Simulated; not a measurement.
PtS2 and its competing phases

These are results of an electronic-structure code, DFT PBE, scalar-relativistic, plane waves, PAW, not measurements. All cells share a 420 eV cutoff and Γ-centred k meshes spaced at most about 0.3 Å⁻¹ (about 0.25 or finer for metals, 2π included). No spin polarisation.

Formation energies are uncorrected and refer to the elements' standard structures at the same level.

These are static total energies at zero pressure. Weakly bound directions are ill-defined at this level, which has no dispersion term (P-3m1), and this can change margins and order among such cells. These runs have no spin–orbit coupling, which can matter for Pt. The reference form of S is held partly by dispersion forces, which this level lacks.

The competitors are the elements and 2 reference phases of this chemical system (from databases or known types: PtS, PtS2), relaxed at the same level; other known phases may be missing.

The candidate was reached from: random cell.

```cif
data_structure
_symmetry_space_group_name_H-M 'P4_2/mnm'
_symmetry_Int_Tables_number 136
_cell_length_a 5.4515
_cell_length_b 5.4515
_cell_length_c 3.8205
_cell_angle_alpha 90.000
_cell_angle_beta 90.000
_cell_angle_gamma 90.000
_cell_volume 113.54
loop_
_atom_site_label
_atom_site_type_symbol
_atom_site_symmetry_multiplicity
_atom_site_Wyckoff_symbol
_atom_site_fract_x
_atom_site_fract_y
_atom_site_fract_z
_atom_site_occupancy
Pt1 Pt 2 a 0.00000 0.00000 0.00000 1
S1 S 4 g 0.69014 0.30986 0.00000 1
```

Question: Where does it stand against these competitors?

Answer: Not the lowest form: another structure of the same formula lies lower. Its formation energy is -0.028 eV/atom. The lowest competing phase at this composition is this:

```tsv
phase	space group	source	share of atoms	ΔE_f (eV/atom)
PtS2	P-3m1 (No. 164)	COD	1.0000	-0.374
```

The candidate lies 0.35 eV/atom above this phase. The candidate matches no cell in the subsets of the Crystallography Open Database and the Materials Project at hand. The margin is far too high for a likely synthesis. It has the rutile type.
